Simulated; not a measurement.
Given:

MgSe:
```xyz
2
Lattice="0.0000 2.9975 2.9975 2.9975 0.0000 2.9975 2.9975 2.9975 0.0000" Properties=species:S:1:pos:R:3 pbc="T T T"
Se     4.4963     4.4963     4.4963
Mg     0.0000     0.0000     0.0000
```

This is the PBE-relaxed structure.

### Question
All from DFT-PBE with PAW potentials, unless another level is named. Estimate the Debye temperature from the elastic constants.

### Answer
252 K.

### Question
Give the vibrational entropy at 300 K.

### Answer
33.3 J/(K·mol of atoms).

### Question
What about the highest zone-centre frequency (without LO–TO term)?

### Answer
261 cm⁻¹.

### Question
What about the elastic constants (relaxed ions, GPa)?

### Answer
C11 = 57.3, C12 = 38.8, C44 = 23.5.

Space group F-43m (zinc blende). The cell is a constructed one: a structure type filled with these elements; the Crystallography Open Database copy checked does not list it. COD files the formula under space group No. 225, so this cell is another polymorph or a model. Whether it is the stable phase at ambient conditions was not checked. Symmetry was held in the PBE relaxation; phonons on a q-mesh show no instability.

Potentials: the later of the program's two PAW sets.
